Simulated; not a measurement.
A starting guess for Sc₂GeB₂:

```xyz
5
Lattice="3.0788 0.0000 0.0000 -1.5394 2.6663 0.0000 0.0000 0.0000 7.9345" Properties=species:S:1:pos:R:3 pbc="T T T"
Sc     0.0000     1.7775     5.5494
Sc     0.0000     1.7775     2.3851
Ge     0.0000     0.0000     0.0000
B      0.0000     0.0000     3.9672
B      1.5394     0.8888     3.9672
```

What pressure and largest force component does plane-wave PAW PBEsol find here?

9.1 GPa and 2.22 eV/Å.

Cell and atoms are relaxed under the start's symmetry. What changes?

The volume grows by 3.0 % and the energy changes by -69 meV/atom; space group P-6m2. Structure at the end of this first relaxation, on a coarse k-mesh:
```xyz
5
Lattice="3.1509 0.0000 0.0000 -1.5754 2.7287 0.0000 0.0000 0.0000 7.8064" Properties=species:S:1:pos:R:3 pbc="T T T"
Sc     0.0000     1.8191     5.5963
Sc     0.0000     1.8191     2.2100
Ge     0.0000     0.0000     0.0000
B      0.0000     0.0000     3.9032
B      1.5754     0.9096     3.9032
```

The start of the workflow was typed in or built on a structure type; neither database checked (COD, Materials Project) lists it. Its standing as an ambient phase is unchecked. The PBEsol relaxation kept the symmetry of its start; whether a distortion lowers the energy is not shown. No spin polarisation was allowed.

Potentials: the earlier of the program's two PAW sets. The files were generated under PBE; for other functionals the program regenerates the frozen cores, and for LDA and PBEsol the local potential too.
